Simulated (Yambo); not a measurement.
Yambo run on GeS2 (space group P4_2/nmc, No. 137). The wavefunctions are PBE (stringent potentials; pw.x of Quantum ESPRESSO, ONCV potentials, no spin-orbit coupling) ones on a 4×4×1 mesh (34 occupied bands); a = b = 3.488 Å, c = 10.826 Å, α = β = γ = 90.00°.

Yambo input:

```
rim_cut
HF_and_locXC
RandQpts= 1000000
RandGvec= 1 Ry
EXXRLvcs= 124 Ry
VXCRLvcs= 496 Ry
% QPkrange
 1 | 1 | 34 | 35 |
 3 | 3 | 34 | 35 |
 6 | 6 | 34 | 35 |
%
```

k points by index: 1 = Γ, 3 = X, 6 = M.

The o-*.hf file then holds:

```
#    K-point    Band    Eo [eV]    Ehf [eV]    Vxc [eV]    Vnlxc [eV]
#
    1    34    -0.136122    -3.093081    -13.51429    -16.47124
    1    35    1.091765    5.309707    -13.09277    -8.874826
    3    34    0.000000    -3.206651    -13.38663    -16.59329
    3    35    1.661510    5.950028    -13.10439    -8.815871
    6    34    -1.779763    -5.622546    -12.17749    -16.02027
    6    35    1.881690    6.094404    -12.68968    -8.476968
```
Exchange alone, without screening.

Geometry relaxed with PBE+D3(BJ).

The structure is a Materials Project entry; no match was found in the copy of COD used, and its stability was not checked.
